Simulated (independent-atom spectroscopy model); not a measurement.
## Angle-resolved photoemission from 3.5 nm Bi₂Se₃ on InP

Simulated: angle-resolved photoelectron peak ratio of a uniform film on a substrate, with effective attenuation lengths from TPP-2M inelastic mean free paths (nominal band gaps) corrected for elastic scattering by the single-scattering albedo, Dirac-Hartree-Slater cross sections, magic-angle geometry in the dipole approximation. Angles are from the surface normal. Film Bi₂Se₃ (6.35 g/cm³) on InP (4.81 g/cm³), photon energy 9251.7 eV, peaks Bi 3p3/2 (film) and In 2p3/2 (substrate).

Attenuation lengths: 8.63 nm for the film peak in the film, 7.93 nm for the substrate peak in the film and 8.48 nm in the substrate.

The ratio is R = R∞·[1 − exp(−d/(L_f cos θ))]/exp(−d/(L_s cos θ)), with L_f and L_s the first two lengths and R∞ = 0.6899 the ratio of the bulk signals, which holds the third.

| emission angle (°) | film/substrate ratio |
| --- | --- |
| 0 | 0.358 |
| 10 | 0.364 |
| 20 | 0.387 |
| 30 | 0.429 |
| 40 | 0.504 |
| 45 | 0.562 |
| 50 | 0.641 |
| 55 | 0.755 |
